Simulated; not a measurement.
**HfO$_{2}$: computed property card**

HfO$_{2}$:
```
CELL_PARAMETERS angstrom
      5.29431     0.00000     0.00000
      0.00000     5.06971     0.00000
      0.00000     0.00000     5.10177
ATOMIC_POSITIONS crystal
  Hf 0.03259 0.26629 0.24001
  Hf 0.96741 0.73371 0.74001
  Hf 0.46741 0.26629 0.74001
  Hf 0.53259 0.73371 0.24001
  O  0.36543 0.06761 0.38316
  O  0.63457 0.93239 0.88316
  O  0.13457 0.06761 0.88316
  O  0.86543 0.93239 0.38316
  O  0.72923 0.46278 0.48983
  O  0.27077 0.53722 0.98983
  O  0.77077 0.46278 0.98983
  O  0.22923 0.53722 0.48983
```

Space group Pca2_1 (No. 29); conventional cell a = 5.294 Å, b = 5.070 Å, c = 5.102 Å, α = β = γ = 90.00°.

Method: plane-wave PAW PBE. The cell and atoms are relaxed at this level. Other levels are named where they apply.

**Cell and energy**

| Property | Value |
|---|---|
| Volume per atom | 11.41 Å³ |
| Density | 10.21 g/cm³ |
| Formation energy from the elements (no fitted shifts) | -3.41 eV/atom |

**Electronic structure**

| Property | Value |
|---|---|
| Band gap | 4.37 eV (indirect) |
| Valence-band maximum | at Γ |
| Conduction-band minimum | off the standard path, at k = (0.271, -0.500, 0.359) in fractions of the reciprocal vectors |
| Smallest direct gap on the standard path | 4.59 eV |
| Electron effective mass | 1.3, 1.9, 6.3 mₑ (principal values) |
| Hole effective mass | 1.0, 2.0, 15 mₑ (principal values) |
| Gap with spin–orbit coupling | 4.31 eV |

**Mechanics**

| Item | Result |
|---|---|
| Bulk modulus (Birch–Murnaghan fit) | 191 GPa |
| Pressure derivative B′ | 4.4 |

Symmetry was held in the PBE relaxation. The run is not spin-polarised. The references are the lowest solids computed at this level, not always the standard phases (solids in place of the gases). Scalar-relativistic: spin–orbit coupling is off unless named, which matters more the heavier the elements.

Potentials: the earlier of the program's two PAW sets.
